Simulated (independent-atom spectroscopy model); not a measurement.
Calculated: angle-resolved photoelectron peak ratio of a uniform film on a substrate, with effective attenuation lengths from TPP-2M inelastic mean free paths (nominal band gaps) corrected for elastic scattering by the single-scattering albedo, Dirac-Hartree-Slater cross sections, magic-angle geometry in the dipole approximation. Angles are from the surface normal. Film Sn (6.51 g/cm³) on GaAs (5.32 g/cm³), photon energy 1253.6 eV, peaks Sn 3d5/2 (film) and As 3p3/2 (substrate).

Attenuation lengths: 1.50 nm for the film peak in the film, 2.04 nm for the substrate peak in the film and 1.98 nm in the substrate.

Q: The model is R = R∞·[1 − exp(−d/(L_f cos θ))]/exp(−d/(L_s cos θ)), with L_f and L_s the lengths of the film and substrate peaks in the film, and R∞ = 6.748 the ratio of the two bulk signals. How thick is the film?

```csv
emission angle (°),film/substrate ratio
0,83.8
10,87.3
20,99.3
30,126
40,186
45,247
```

A: d = 5.2 nm. At normal emission 1 − exp(−d/L_f) = 0.968 and exp(−d/L_s) = 0.0780, which gives R ≈ 83.8.
